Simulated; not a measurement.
**BiAsSe: balancing the decomposition**

All numbers below come from DFT PBE, scalar-relativistic, plane waves, PAW. All cells share a 420 eV cutoff and Γ-centred k meshes spaced at most about 0.3 Å⁻¹ (about 0.25 or finer for metals, 2π included). No spin polarisation.

Energies over the elements count from the elements' standard structures at the same level, with no fitted energy shifts.

All energies are static (0 K, no zero-point motion). No dispersion correction is applied, so the spacing and binding between layers, chains or molecules are poorly described (Bi2Se3 R-3m). These runs have no spin–orbit coupling, which can matter for Bi. The reference forms of As and Se are held partly by dispersion forces, which this level lacks.

A trial structure of BiAsSe (reached from: SrCuAs type (P6_3/mmc); relaxed: space group P6_3/mmc (No. 194), a = 4.794 Å, c = 7.385 Å) has a formation energy of 0.315 eV/atom. At its composition the lowest mixture among the elements and 12 reference phases computed alike (others may be missing) consists of these:

| phase | source | ΔE_f (eV/atom) |
| --- | --- | --- |
| Bi (solid) | element | 0.000 |
| As (solid) | element | -0.001 |
| Bi2Se3 (R-3m) | Materials Project | -0.392 |

The lowest database cell of As (-0.001) lies slightly below the reference, hence the non-zero entry.

Q: Write the balanced decomposition and find its energy per atom, per formula unit and per mole of formula units.

A: Balancing Bi, As and Se gives 3 BiAsSe → Bi + 3 As + Bi2Se3. The left side holds 9 atoms, and the products take 1/9 (Bi), 3/9 (As) and 5/9 (Bi2Se3) of them. The mixture therefore lies at 1/9 × (0.000) + 3/9 × (-0.001) + 5/9 × (-0.392) = -0.218 eV/atom. The reaction energy is -0.218 − (0.315) = -0.533 eV/atom. Times 3 atoms that is -1.599 eV per BiAsSe, and times 96.485 it is -154 kJ per mole of BiAsSe. Decomposition is downhill, so the trial structure is unstable against this mixture.
